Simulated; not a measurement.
Starting cell, hypothetical Al2O3 (space group Cc):

```
CELL_PARAMETERS angstrom
      4.91118    -2.76511     0.00000
      4.91118     2.76511     0.00000
     -3.09151     0.00000     4.78713
ATOMIC_POSITIONS crystal
  Al 0.00563 0.15884 0.51726
  Al 0.15884 0.00563 0.01726
  Al 0.68815 0.79965 0.49222
  Al 0.79965 0.68815 0.99222
  O  0.01933 0.30516 0.88469
  O  0.30516 0.01933 0.38469
  O  0.86900 0.87640 0.86353
  O  0.87640 0.86900 0.36353
  O  0.43425 0.76056 0.86734
  O  0.76056 0.43425 0.36734
```

A phonon eigenvector at Γ (harmonic wavenumber 285 cm⁻¹) is frozen into this cell: atom i moves by Q times the vector below, so Q is the largest atomic displacement, in Å. The cell is held.

```csv
atom,x,y,z
Al1,0.667,-0.180,0.723
Al2,-0.667,-0.180,-0.723
Al3,0.151,0.098,-0.362
Al4,-0.151,0.098,0.362
O5,-0.482,0.162,0.405
O6,0.482,0.162,-0.405
O7,-0.446,-0.189,-0.373
O8,0.446,-0.189,0.373
O9,0.338,0.164,-0.455
O10,-0.338,0.164,0.455
```

Method: PBE (plane waves to 420 eV, PAW, scalar-relativistic). k mesh 7×7×7 (Γ-centred), Fermi-Dirac smearing 0.05 eV. Al2O3 was placed on the given prototype; in this space group it isn't among the measured cells at hand, so it is a hypothetical phase, unless it forms under other conditions; the measured ambient cells at hand have space group No. 167. Al2O3 was relaxed with its symmetry unable to fall.

At one point of the scan the forces (eV/Å) are:

```csv
atom,Fx,Fy,Fz
Al1,0.398,-0.082,0.394
Al2,-0.328,-0.111,-0.383
Al3,0.073,0.050,-0.204
Al4,-0.092,0.056,0.187
O5,-0.159,0.051,0.127
O6,0.149,0.053,-0.133
O7,-0.167,-0.059,-0.124
O8,0.116,-0.063,0.115
O9,0.113,0.065,-0.136
O10,-0.105,0.039,0.156
```

**Question.** Which point is it?
A. Q = -0.100 Å
B. Q = -0.050 Å
C. Q = -0.067 Å
D. Q = -0.083 Å

**Answer.** C, Q = -0.067 Å

(A displaced cell: forces are minus the slopes of the energy, force constants its curvatures, and phonons follow from these.)
